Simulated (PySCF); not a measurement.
What different calculations give for C3HBrClF (SMILES FC(Cl)=C=CBr)

```csv
quantity,value,level,conditions
dipole moment,1.01 D,"PBE/def2-TZVP, PySCF",[1]
dipole moment,1.08 D,"r2SCAN/def2-TZVP, PySCF",[1]
highest occupied level,-6.58 eV,"PBE/def2-TZVP, PySCF",[1]
highest occupied level,-6.84 eV,"r2SCAN/def2-TZVP, PySCF",[1]
mean static polarisability,77.2 bohr³,"PBE/def2-TZVP, PySCF",[1]
mean static polarisability,75.7 bohr³,"r2SCAN/def2-TZVP, PySCF",[1]
orbital gap,4.17 eV,"PBE/def2-TZVP, PySCF",[1]
orbital gap,4.56 eV,"r2SCAN/def2-TZVP, PySCF",[1]
```

[1] gas phase, geometry r2SCAN-D4/def2-SVP.

Read each number with its level of theory.
